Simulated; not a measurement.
Crystals of one structure type (zinc blende), relaxed and computed with PBE (plane waves, PAW).

| crystal | a (Å) | gap (eV) | ΔH_f (eV/atom) |
|---|---|---|---|
| BAs | 4.809 | 1.20 | -0.03 |
| AlAs | 5.728 | 1.50 | -0.49 |
| GaAs | 5.745 | 0.16 | -0.35 |
| InAs | … | … | … |

Question: Some entries are withheld; supply them.

Answer: 
- InAs, a (Å): 6.186
- InAs, gap (eV): none
- InAs, ΔH_f (eV/atom): -0.24

All cells were relaxed under the symmetry of their starts (and spin orders); stability against distortions was not tested throughout. Spin–orbit coupling is left out wherever it is not named.

Potentials: the later of the program's two PAW sets.

Formation energies count from the lowest solids of the elements computed at the same level, not from gases.
